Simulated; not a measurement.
A distorted cell of KNbO3 (cubic perovskite):

```
CELL_PARAMETERS angstrom
      4.01398     0.00000     0.00000
      0.00000     4.01398     0.00000
      0.00000     0.00000     4.01398
ATOMIC_POSITIONS crystal
  K  0.00000 0.00000 0.00000
  Nb 0.50000 0.50000 0.50000
  O  0.00000 0.50000 0.50000
  O  0.50000 0.50000 0.00000
  O  0.50000 0.00000 0.50000
```

Calculation: r2SCAN (plane waves to 500 eV, PAW, scalar-relativistic). k mesh 8×8×8 (Γ-centred), Fermi-Dirac smearing 0.05 eV. The energy includes the smearing's −TS. Compression counts positive. KNbO3 is run without spin polarisation. KNbO3 was relaxed with its symmetry unable to fall. The PAW data are the program's earlier set. This is a high-temperature form of KNbO3.

Q: Give the stress tensor in GPa and the pressure.

A: 
```
   -2.5      0.0      0.0
    0.0     -2.5      0.0
    0.0      0.0     -2.5
```
The pressure, a third of the trace, is -2.5 GPa.

Q: It is the relaxed cell deformed to V/V₀ = 1.013, (c/a)/(c/a)₀ = 1.000, c along z, fractional positions held. What is its energy relative to the relaxed cell?

A: 1.3 meV/atom.

(A scan under strain: stresses follow from slopes of the energy per volume, elastic moduli from its curvatures.)
